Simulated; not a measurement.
C:
```cif
data_C6
_chemical_formula_sum 'C6'
_space_group_name_H-M_alt 'P 1'
_space_group_IT_number 1
_cell_length_a 6.37837
_cell_length_b 6.37837
_cell_length_c 6.37837
_cell_angle_alpha 22.632
_cell_angle_beta 22.632
_cell_angle_gamma 22.632
loop_
_space_group_symop_operation_xyz
  'x, y, z'
loop_
_atom_site_label
_atom_site_type_symbol
_atom_site_fract_x
_atom_site_fract_y
_atom_site_fract_z
_atom_site_occupancy
C1 C 0.73567 0.73567 0.73567 1
C2 C 0.81935 0.81935 0.81935 1
C3 C 0.18065 0.18065 0.18065 1
C4 C 0.26433 0.26433 0.26433 1
C5 C 0.95879 0.95879 0.95879 1
C6 C 0.04121 0.04121 0.04121 1
```

Relaxed with PBEsol.

Question: Decompose the optical modes at the zone centre into irreducible representations, and say which are infrared and Raman allowed.

Answer: Point group -3m: Γ_opt = 3A1g + 2A2u + 3Eg + 2Eu. Infrared: A2u, Eu. Raman: A1g, Eg.

Question: Assign frequencies (DFPT, DFT-PBEsol with PAW potentials).

Answer: Eu 464, Eg 478, A1g 877, A2u 884, Eg 1219, Eu 1236, A1g 1275, A2u 1282, A1g 1304, Eg 1308 cm⁻¹.

Space group R-3m. The start of the workflow was typed in or built on a structure type; the Crystallography Open Database files this formula in space group No. 166, but the cells were not matched. It is not the phase usual at ambient conditions (space group No. 194, 227). Symmetry was held in the PBEsol relaxation; of distortions, only those at the zone centre were tested.

Potentials: the earlier of the program's two PAW sets. The files were generated under PBE; for other functionals the program regenerates the frozen cores, and for LDA and PBEsol the local potential too.
